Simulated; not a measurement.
Unnamed-code input:

Unnamed-code input:
```yaml
crystal:
  lattice:
    - [0.0, 2.719608187, 2.719608187]
    - [2.719608187, 0.0, 2.719608187]
    - [2.719608187, 2.719608187, 0.0]
  atoms:
    - { symbol: Ca, position: [0.0, 0.0, 0.0] }
    - { symbol: F, position: [0.75, 0.75, 0.75] }
    - { symbol: F, position: [0.25, 0.25, 0.25] }
kpoints:
  mp_grid: { grid: [9, 9, 9] }
  band_path:
    path:
      - [[0.0, 0.0, 0.0], [0.5, 0.0, 0.5], [0.625, 0.25, 0.625]]  # Γ-X-U
      - [[0.375, 0.375, 0.75], [0.0, 0.0, 0.0], [0.5, 0.5, 0.5], [0.5, 0.25, 0.75], [0.5, 0.0, 0.5]]  # K-Γ-L-W-X
      - [VBM, CBM]
    npoints: 18
hamiltonian:
  xc: r2scan
  pseudopotentials: { kind: paw }
scf:
  n_extra_bands: 8
  convergence: { dr2_threshold: 0.0000000001 }
  occupations: { method: fixed }
checkpoint: { write: static.run }
output:
  forces: true
  stress: true
  eigenvalues: true
  cutoff_correction: 700 eV
  dos:
    e_range: [-15.0, 12.0]
    de: 0.05
    nscf_kmesh: { grid: [13, 13, 13] }
    projected: { site_lists: { cell: [Ca, F] } }
```

Output (shortened):

```
Pseudopotentials: kind: paw
Pseudopotential: Ca, paw, valence charge 10
Pseudopotential: F, paw, valence charge 7
Functional definition: r2SCAN
Crystal: 3 atoms, lattice volume = 40.230 Å³
Basis set: ecut = 500 eV, 965 PW (Γ), exchange–correlation on 120×120×120 points (64 copies of the dense FFT grid, shifted against one another)
Bands: 20, of which v1, the nominal top of the filled ones, is band 12 counted from 1 (11 counted from 0)
Symmetry: 48 space group operations
Space group: Fm-3m (ITA 225), of the structure as read, at distance tolerance 3.4e-5 Å
k-points: 35 of 729
PAW frozen core: Ca, regenerated for the run's functional
PAW frozen core: F, regenerated for the run's functional
Initial wavefunctions: pseudopotential atomic-orbital guess
Eigensolver: davidson
Functional: x = r2scan, c = r2scan; τ floored in thin density (d = 2e-4 eV/Å³)
SCF iter   1: F=—  HF=-3448.049188 eV  |F-HF|=—  |Δ(HF+E_count)|=         —  Δρ=1.06e-2  dr2=4.37e-2  dr2_τ=7.17e-2  ethr=1.77e-3  ⟨swp⟩=4.5  Hψ=3348  notcnv=0  defer=189
all-band conjugate gradients solve this SCF's bands
preconditioner: auto → none
SCF iter   2: F=—  HF=-3448.121364 eV  |F-HF|=—  |Δ(HF+E_count)|=   7.22e-2  Δρ=6.88e-3  dr2=6.61e-3  dr2_τ=1.80e-3  ethr=1.82e-4  ⟨swp⟩=2.3  Hψ=1489  notcnv=0  defer=194
SCF iter   3: F=—  HF=-3448.119688 eV  |F-HF|=—  |Δ(HF+E_count)|=   1.68e-3  Δρ=1.89e-3  dr2=4.90e-4  dr2_τ=1.18e-4  ethr=2.75e-5  ⟨swp⟩=2.0  Hψ=1020  notcnv=0  defer=204
SCF iter   4: F=—  HF=-3448.119649 eV  |F-HF|=—  |Δ(HF+E_count)|=   3.92e-5  Δρ=3.59e-4  dr2=1.75e-5  dr2_τ=6.54e-6  ethr=2.04e-6  ⟨swp⟩=2.2  Hψ=743  notcnv=0  defer=206
SCF iter   5: F=—  HF=-3448.119653 eV  |F-HF|=—  |Δ(HF+E_count)|=   3.55e-6  Δρ=2.91e-5  dr2=9.97e-8  dr2_τ=3.12e-8  ethr=7.29e-8  ⟨swp⟩=2.0  Hψ=738  notcnv=0  defer=86
SCF iter   6: F=—  HF=-3448.119653 eV  |F-HF|=—  |Δ(HF+E_count)|=   2.55e-7  Δρ=3.91e-6  dr2=3.99e-9  dr2_τ=8.75e-10  ethr=4.16e-10  ⟨swp⟩=2.2  Hψ=941  notcnv=0  defer=68
SCF iter   7: F=-3448.119653 eV  HF=-3448.119653 eV  |F-HF|=1.55e-11  |Δ(HF+E_count)|=   1.59e-9  Δρ=4.73e-7  dr2=5.21e-11  dr2_τ=1.36e-11  ethr=1.00e-12  ⟨swp⟩=9.8  Hψ=4546  notcnv=0
SCF 1 converged in 7 iterations: F = -3448.119653 eV  dr2 = 5.21e-11
NSCF: frozen V_eff on 16 k-points
NSCF: frozen V_eff on 16 k-points
NSCF: frozen V_eff on 16 k-points
NSCF: frozen V_eff on 12 k-points
NSCF: frozen V_eff on 7 k-points
NSCF: frozen V_eff on 5 k-points
NSCF: frozen V_eff on 5 k-points
NSCF: frozen V_eff on 5 k-points
NSCF: frozen V_eff on 129 k-points
NSCF: frozen V_eff on 84 k-points
SCF converged after 7 iterations
Free energy (F): -3448.119653 eV
Harris-Foulkes:  -3448.119653 eV  (|F-HF|=1.55e-11)
Internal energy: -3448.119653 eV  (E = F + TS)
E sigma→0 (E₀):  -3448.119653 eV
Estimated correction to a cutoff of 700 eV: -0.013225 eV
Fermi energy:    2.848310 eV
--- Per-component energies (eV) ---
  E_band       = -206.316540
  E_kinetic    = 697.091950
  E_local      = -1780.245970  (includes V_loc(G=0)·N_el)
  E_nonlocal   = 208.410128
  E_hartree    = 634.610028
  E_xc         = -297.508893
  E_vxc        = -429.498978  (∫ρ·V_xc dr)
  E_paw        = -1269.963335  (= ΣΔE_a)
  E_vpaw       = -200.191788  (= ΣTr[D̂ρ^β])
  E_aug_tail   = 0.002147  (compensation charges beyond the density's cutoff)
  E_vtau       = 28.895993  (kinetic-family band-sum trace: ∫τ·v_τ [+ j·A + Jᵃ·Aᵃ] dr)
  E_ewald      = -1640.232259
  E_core_change = -0.283448  (= ΣΔE_core)
  E_smearing   =  0.000000  (= −TS)
  E_closure    = 0.000000  (closes the sum)
  Σ components = -3448.119653   (vs F -3448.119653, Δ=0.00e0)
  [band-id]    e_kinetic+e_local+e_nonlocal+2·e_hartree+e_vxc+e_vpaw+e_augmentation_tail+e_vtau = -206.316463   (vs E_band -206.316540, Δ=7.61e-5)
--- Forces (eV/Å), atoms counted from 1 ---
  atom   1  Ca     0.00000000     0.00000000     0.00000000
  atom   2  F      0.00000000     0.00000000     0.00000000
  atom   3  F      0.00000000     0.00000000     0.00000000
  max |Σ_I F_I| component: 6.94e-18 eV/Å
--- Stress (GPa, compression-positive) ---
       -0.001088       0.000000       0.000000
        0.000000      -0.001088       0.000000
        0.000000       0.000000      -0.001088
  P = ⅓ Tr σ = -0.0011 GPa (-0.011 kbar)
  The stress holds the Pulay correction. Without it, at fixed plane waves, as pw.x and ABINIT print it: P = -0.1148 GPa
  The stress includes an estimate of the error left by incomplete SCF convergence (largest component -0.0001 GPa).
--- Band table (eV; the first three rows and the last of 35) ---
  k-point 0: bands = ["-34.3186", "-18.2252", "-17.4598", "-14.3791", "-14.3791", "-14.3791", "0.7320", "0.7320", "0.7320", "2.6057", "2.6057", "2.6057", "10.8983", "12.9089", "12.9089", "15.1327", "15.1327", "15.1327", "20.8259", "20.8259"]
  k-point 1: bands = ["-34.3144", "-18.2484", "-17.4901", "-14.3842", "-14.3842", "-14.3349", "0.7886", "0.7886", "0.8349", "2.4637", "2.5489", "2.5489", "11.2166", "12.9323", "12.9323", "15.0069", "15.0990", "15.0990", "20.2301", "21.1105"]
  k-point 2: bands = ["-34.3039", "-18.2896", "-17.5873", "-14.3972", "-14.3972", "-14.2176", "0.9420", "0.9420", "1.0915", "2.1415", "2.3986", "2.3986", "11.9826", "12.9913", "12.9913", "14.7699", "15.0143", "15.0143", "19.1045", "21.8967"]
  k-point 34: bands = ["-34.2719", "-18.2195", "-18.0800", "-14.4848", "-14.1714", "-14.0529", "0.5935", "0.7599", "1.6880", "1.9207", "2.5845", "2.7244", "12.0046", "13.4726", "13.7559", "13.9093", "14.7786", "17.5730", "19.3517", "20.0781"]
  band table: 20 of 20 bands, residual norms ≤ 1.0e-3 eV
```

Cost: roughly 19 core-seconds on shared cores.

Symmetry was held in the r²SCAN relaxation.

Potentials: the later of the program's two PAW sets.

The unnamed code is a plane-wave DFT program.
